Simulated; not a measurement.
As:
```
CELL_PARAMETERS angstrom
      3.62047     0.00000     0.00000
      0.00000     4.77248     0.00000
      0.00000     0.00000    31.00000
ATOMIC_POSITIONS crystal
  As 0.00000 0.92525 0.53806
  As 0.50000 0.42525 0.46194
  As 0.50000 0.57475 0.53806
  As 0.00000 0.07475 0.46194
```
Free-standing layer in the xy plane with vacuum along z and no interaction between images.

Relaxed with r²SCAN+D4.

Question: All from DFT-r²SCAN+D4 with PAW potentials, unless another level is named. Give the electron effective mass with spin–orbit coupling, in the valley at Γ.

Answer: 1.1 along x, 0.20 along y (mₑ).

Question: And the ionisation potential (Kohn–Sham)?

Answer: 4.92 eV.

Space group Pmna (puckered, black-phosphorus type; centrosymmetric, so not polar). The layer was typed in or built on a layer type; whether it exists free-standing was not checked. The r²SCAN+D4 relaxation kept the symmetry of its start; its stability against distortions is not shown here. Scalar-relativistic: spin–orbit coupling is off unless named, which matters more the heavier the elements.

Potentials: the later of the program's two PAW sets.

Edges and masses are those of Kohn–Sham bands, whose gap is no quasiparticle gap.
